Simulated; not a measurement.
BeRh:
```
BeRh
1.0
    2.75267     0.00000     0.00000
    0.00000     2.75267     0.00000
    0.00000     0.00000     2.75267
Be Rh
1 1
Direct
  0.50000   0.50000   0.50000
  0.00000   0.00000   0.00000
```

Relaxed with PBEsol. Special points in fractions of this cell's reciprocal vectors: Γ (0.000, 0.000, 0.000); X (0.000, 0.500, 0.000); M (0.500, 0.500, 0.000); R (0.500, 0.500, 0.500).

### Question
List the band energies nearest the Fermi level at these points for DFT-PBEsol with spin–orbit coupling with PAW potentials.

### Answer
In eV from the Fermi level; about four levels below and three above (degenerate sets whole), none deeper than 8.9 eV; points with the same levels are listed once.

```tsv
k	below	above
Γ	-0.15 -0.15 -0.15 -0.15	0.12 0.12 6.52 6.52
X	-2.27 -2.27 -2.12 -2.12	0.14 0.14 2.46 2.46
M	-0.88 -0.88 -0.61 -0.61	1.25 1.25 8.17 8.17
R	-5.47 -5.47 -5.47 -5.47 -5.34 -5.34	1.34 1.34 1.34 1.34
```

Space group Pm-3m (CsCl type). The cell is a constructed one: a structure type filled with these elements; the Crystallography Open Database copy checked does not list it. Whether it is the stable phase at ambient conditions was not checked. Symmetry was held in the PBEsol relaxation; of distortions, only those at the zone centre were tested. No spin polarisation was allowed.

Potentials: the earlier of the program's two PAW sets. The files were generated under PBE; for other functionals the program regenerates the frozen cores, and for LDA and PBEsol the local potential too.
